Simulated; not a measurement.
A run. Input:

Input:
```yaml
crystal:
  lattice:
    - [7.0844644524, 0.0, 0.0]
    - [0.0, 7.0844644524, 0.0]
    - [0.0, 0.0, 7.0844644524]
  atoms:
    - { symbol: Mg, position: [0.0, 0.0, 0.0] }
    - { symbol: Mg, position: [0.5, 0.0, 0.5] }
    - { symbol: Mg, position: [0.5, 0.5, 0.0] }
    - { symbol: Mg, position: [0.0, 0.5, 0.5] }
    - { symbol: Te, position: [0.3873914093, 0.3873914093, 0.3873914093] }
    - { symbol: Te, position: [0.6126085907, 0.6126085907, 0.6126085907] }
    - { symbol: Te, position: [0.1126085907, 0.6126085907, 0.8873914093] }
    - { symbol: Te, position: [0.8873914093, 0.3873914093, 0.1126085907] }
    - { symbol: Te, position: [0.8873914093, 0.1126085907, 0.6126085907] }
    - { symbol: Te, position: [0.1126085907, 0.8873914093, 0.3873914093] }
    - { symbol: Te, position: [0.6126085907, 0.8873914093, 0.1126085907] }
    - { symbol: Te, position: [0.3873914093, 0.1126085907, 0.8873914093] }
kpoints:
  mp_grid: { grid: [4, 4, 4] }
hamiltonian:
  xc: r2scan
  pseudopotentials: { kind: paw }
scf:
  occupations: { method: gaussian, width: 0.01 }
relax:
  f_tol: 0.01
  max_steps: 60
  cell: { stress_tol: 0.008 }
output: { eigenvalues: true }
```

Output (shortened):

```
Pseudopotential: Mg, paw, valence charge 10
Pseudopotential: Te, paw, valence charge 16
Functional definition: r2SCAN
Crystal: 12 atoms, lattice volume = 355.567 Å³
Basis set: ecut = 500 eV, 9045 PW (Γ), exchange–correlation on 216×216×216 points (64 copies of the dense FFT grid, shifted against one another)
Bands: 101, of which v1, the nominal top of the filled ones, is band 84 counted from 1 (83 counted from 0)
Symmetry: 24 space group operations
Space group: Pa-3 (ITA 205), of the structure as read, at distance tolerance 7.1e-5 Å
k-points: 11 of 64
SCF iter   1: F=—  HF=-63672.615052 eV  |F-HF|=—  |Δ(HF+E_count)|=         —  Δρ=4.42e-3  dr2=3.48e-2  dr2_τ=1.21e-2  ethr=1.77e-3  ⟨swp⟩=6.5  Hψ=4271  notcnv=0  defer=29
preconditioner: auto → Resta (q_TF=auto, 2.408 Å⁻¹)
SCF iter   2: F=—  HF=-63672.773189 eV  |F-HF|=—  |Δ(HF+E_count)|=   1.58e-1  Δρ=2.37e-3  dr2=1.98e-2  dr2_τ=2.46e-4  ethr=2.07e-5  ⟨swp⟩=3.0  Hψ=2301  notcnv=0  defer=142
SCF iter   3: F=—  HF=-63672.777482 eV  |F-HF|=—  |Δ(HF+E_count)|=   4.29e-3  Δρ=7.49e-4  dr2=2.54e-3  dr2_τ=5.23e-5  ethr=1.18e-5  ⟨swp⟩=2.2  Hψ=1321  notcnv=0  defer=142
SCF iter   4: F=—  HF=-63672.778046 eV  |F-HF|=—  |Δ(HF+E_count)|=   5.65e-4  Δρ=1.33e-4  dr2=5.29e-5  dr2_τ=1.14e-6  ethr=1.51e-6  ⟨swp⟩=2.0  Hψ=1705  notcnv=0  defer=142
SCF iter   5: F=—  HF=-63672.778180 eV  |F-HF|=—  |Δ(HF+E_count)|=   1.34e-4  Δρ=3.40e-5  dr2=2.78e-6  dr2_τ=2.26e-7  ethr=3.15e-8  ⟨swp⟩=2.0  Hψ=1893  notcnv=0  defer=142
SCF iter   6: F=—  HF=-63672.778179 eV  |F-HF|=—  |Δ(HF+E_count)|=   1.11e-6  Δρ=1.08e-5  dr2=2.82e-7  dr2_τ=8.02e-9  ethr=1.65e-9  ⟨swp⟩=2.0  Hψ=1893  notcnv=0  defer=142
SCF iter   7: F=-63672.778179 eV  HF=-63672.778179 eV  |F-HF|=2.46e-9  |Δ(HF+E_count)|=   1.77e-7  Δρ=3.26e-6  dr2=5.32e-8  dr2_τ=1.35e-9  ethr=5.95e-11  ⟨swp⟩=12.3  Hψ=6076  notcnv=0
SCF 1 converged in 7 iterations: F = -63672.778179 eV  dr2 = 5.32e-8
relax step   1: F+E_penalty+E_count = -63672.77817931 eV  Δ(F+E_penalty+E_count) = +0.000e0 eV  max|allowed force component| = 6.029e-4 eV/Å  Δτ_max = 0.0000 Å  P = +0.003 GPa  Ω = 355.567 Å³  (7 SCF iters, dr2 threshold 1.00e-7 eV, accepted)
Crystal: 12 atoms, lattice volume = 355.567 Å³
iter 1 solved again at ethr=1.52e-7 eV; its pass at ethr=3.10e-3 eV (dr2=2.55e-4 eV) is discarded
SCF iter   1: F=—  HF=-63672.778059 eV  |F-HF|=—  |Δ(HF+E_count)|=         —  Δρ=3.30e-6  dr2=5.78e-8  dr2_τ=1.41e-9  ethr=1.52e-7  ⟨swp⟩=4.7  Hψ=7952  notcnv=0
preconditioner: auto → Resta (q_TF=auto, 2.408 Å⁻¹)
SCF iter   2: F=—  HF=-63672.778179 eV  |F-HF|=—  |Δ(HF+E_count)|=   1.21e-4  Δρ=1.80e-6  dr2=1.61e-8  dr2_τ=2.89e-10  ethr=3.44e-11  ⟨swp⟩=3.0  Hψ=2599  notcnv=0
SCF iter   3: F=—  HF=-63672.778179 eV  |F-HF|=—  |Δ(HF+E_count)|=   8.76e-9  Δρ=5.40e-7  dr2=1.49e-9  dr2_τ=4.93e-11  ethr=9.61e-12  ⟨swp⟩=2.0  Hψ=1419  notcnv=0
SCF iter   4: F=—  HF=-63672.778179 eV  |F-HF|=—  |Δ(HF+E_count)|=  7.93e-10  Δρ=7.70e-8  dr2=2.99e-11  dr2_τ=4.89e-13  ethr=1.00e-12  ⟨swp⟩=2.0  Hψ=1419  notcnv=0
SCF iter   5: F=—  HF=-63672.778179 eV  |F-HF|=—  |Δ(HF+E_count)|=  7.28e-12  Δρ=2.88e-8  dr2=4.96e-12  dr2_τ=2.81e-14  ethr=1.00e-12  ⟨swp⟩=6.0  Hψ=5145  notcnv=0
SCF iter   6: F=-63672.778179 eV  HF=-63672.778179 eV  |F-HF|=2.18e-11  |Δ(HF+E_count)|=  1.46e-11  Δρ=5.57e-9  dr2=1.45e-13  dr2_τ=1.89e-15  ethr=1.00e-12  ⟨swp⟩=5.0  Hψ=4002  notcnv=0
SCF 2 converged in 6 iterations: F = -63672.778179 eV  dr2 = 1.45e-13
relax step   2: F+E_penalty+E_count = -63672.77817933 eV  Δ(F+E_penalty+E_count) = -1.640e-8 eV  max|allowed force component| = 5.988e-4 eV/Å  Δτ_max = 0.0000 Å  P = +0.003 GPa  Ω = 355.567 Å³  stress off target by 2.98e-3 GPa  SCF on the basis re-selected at …
basis re-selected at this cell: Δ(F+E_penalty+E_count) = -1.640e-8 eV, ΔP = +0.000 GPa vs the last step
the relaxation is at rest under the 24 symmetry operations that the run kept from its start: a minimum is not shown …
SCF converged after 6 iterations
Stability not checked: this state was not tested for a lower state beside it, because too few of the mixer's solves of this state at the end of the SCF gave a …
Free energy (F): -63672.778179 eV
Harris-Foulkes:  -63672.778179 eV  (|F-HF|=2.18e-11)
Internal energy: -63672.778179 eV  (E = F + TS)
E sigma→0 (E₀):  -63672.778179 eV
Fermi energy:    8.117201 eV
--- Per-component energies (eV) ---
  E_band       = -3677.832531
  E_kinetic    = 1745.321829
  E_local      = -16639.420853  (includes V_loc(G=0)·N_el)
  E_nonlocal   = -2097.852290
  E_hartree    = 8807.970176
  E_xc         = -1030.588922
  E_vxc        = -1049.805248  (∫ρ·V_xc dr)
  E_paw        = -38682.333040  (= ΣΔE_a)
  E_vpaw       = -3315.703290  (= ΣTr[D̂ρ^β])
  E_aug_tail   = -0.000323  (compensation charges beyond the density's cutoff)
  E_vtau       = 63.687265  (kinetic-family band-sum trace: ∫τ·v_τ [+ j·A + Jᵃ·Aᵃ] dr)
  E_ewald      = -15778.048768
  E_core_change = 2.174011  (= ΣΔE_core)
  E_smearing   =  0.000000  (= −TS)
  E_closure    =  0.000000  (closes the sum)
  Σ components = -63672.778179   (vs F -63672.778179, Δ=0.00e0)
  [band-id]    e_kinetic+e_local+e_nonlocal+2·e_hartree+e_vxc+e_vpaw+e_augmentation_tail+e_vtau = -3677.832559   (vs E_band -3677.832531, Δ=-2.73e-5)
--- Forces (eV/Å), atoms counted from 1 ---
  atom   1  Mg     0.00000000     0.00000000     0.00000000
  atom   2  Mg     0.00000000     0.00000000     0.00000000
  atom   3  Mg     0.00000000     0.00000000     0.00000000
  atom   4  Mg     0.00000000     0.00000000     0.00000000
  atom   5  Te     0.00059885     0.00059885     0.00059885
  atom   6  Te    -0.00059885    -0.00059885    -0.00059885
  atom   7  Te    -0.00059885    -0.00059885     0.00059885
  atom   8  Te     0.00059885     0.00059885    -0.00059885
  atom   9  Te     0.00059885    -0.00059885    -0.00059885
  atom  10  Te    -0.00059885     0.00059885     0.00059885
  atom  11  Te    -0.00059885     0.00059885    -0.00059885
  atom  12  Te     0.00059885    -0.00059885     0.00059885
  max |Σ_I F_I| component: 3.04e-18 eV/Å
--- Stress (GPa, compression-positive) ---
        0.002981       0.000000       0.000000
        0.000000       0.002981       0.000000
        0.000000       0.000000       0.002981
  P = ⅓ Tr σ = 0.0030 GPa (0.030 kbar)
--- Band table (eV; the first three rows and the last of 11) ---
  k-point 0: bands = ["-71.3437", "-71.3437", "-71.3437", "-71.3437", "-36.4451", "-36.4451", "-36.4451", "-36.4451", "-36.4400", "-36.4400", "-36.4400", "-36.4399", "-36.4399", "-36.4399", "-36.4399", "-36.4399", "-29.9426", "-29.9426", "-29.9426", …
  k-point 1: bands = ["-71.3437", "-71.3437", "-71.3437", "-71.3437", "-36.4451", "-36.4451", "-36.4451", "-36.4451", "-36.4400", "-36.4400", "-36.4400", "-36.4399", "-36.4399", "-36.4399", "-36.4399", "-36.4399", "-29.9426", "-29.9426", "-29.9424", …
  k-point 2: bands = ["-71.3437", "-71.3437", "-71.3437", "-71.3437", "-36.4451", "-36.4451", "-36.4451", "-36.4451", "-36.4400", "-36.4400", "-36.4400", "-36.4400", "-36.4399", "-36.4399", "-36.4399", "-36.4399", "-29.9426", "-29.9426", "-29.9420", …
  k-point 10: bands = ["-71.3437", "-71.3437", "-71.3437", "-71.3437", "-36.4451", "-36.4451", "-36.4451", "-36.4451", "-36.4400", "-36.4400", "-36.4400", "-36.4400", "-36.4399", "-36.4399", "-36.4399", "-36.4399", "-29.9423", "-29.9423", "-29.9423", …
--- Relaxed structure (1 steps of the walk, 1 accepted, 1 SCFs on fresh bases) ---
  F+E_penalty+E_count = -63672.77817933 eV   max|allowed force component| = 5.988e-4 eV/Å   (the final SCF, on the basis selected at the relaxed cell)
  cell:  # Å, volume = 355.5667 Å³
    - [7.0844644524, 0.0, 0.0]
    - [0.0, 7.0844644524, 0.0]
    - [0.0, 0.0, 7.0844644524]
  atoms:
    - { symbol: Mg, position: [0.0, 0.0, 0.0] }
    - { symbol: Mg, position: [0.49999999999999994, 0.0, 0.49999999999999994] }
    - { symbol: Mg, position: [0.49999999999999994, 0.49999999999999994, 0.0] }
    - { symbol: Mg, position: [0.0, 0.49999999999999994, 0.49999999999999994] }
    - { symbol: Te, position: [0.38739140929999993, 0.38739140929999993, 0.38739140929999993] }
    - { symbol: Te, position: [0.6126085907, 0.6126085907, 0.6126085907] }
    - { symbol: Te, position: [0.11260859069999998, 0.6126085907, 0.8873914093] }
    - { symbol: Te, position: [0.8873914093, 0.38739140929999993, 0.11260859069999998] }
    - { symbol: Te, position: [0.8873914093, 0.11260859069999998, 0.6126085907] }
    - { symbol: Te, position: [0.11260859069999998, 0.8873914093, 0.38739140929999993] }
    - { symbol: Te, position: [0.6126085907, 0.8873914093, 0.11260859069999998] }
    - { symbol: Te, position: [0.38739140929999993, 0.11260859069999998, 0.8873914093] }
```

Cost: roughly 120 core-seconds on shared cores.

The first step of the workflow began from a Materials Project structure, measured or hypothetical; the Crystallography Open Database files this formula in space group No. 205, but the cells were not matched. Whether it is the stable phase at ambient conditions was not checked. The cell was relaxed with r²SCAN under the symmetry of its start; whether a distortion lowers the energy is not shown. Scalar-relativistic: spin–orbit coupling is off unless named, which matters more the heavier the elements.

Potentials: the later of the program's two PAW sets.

The program is a plane-wave DFT code.
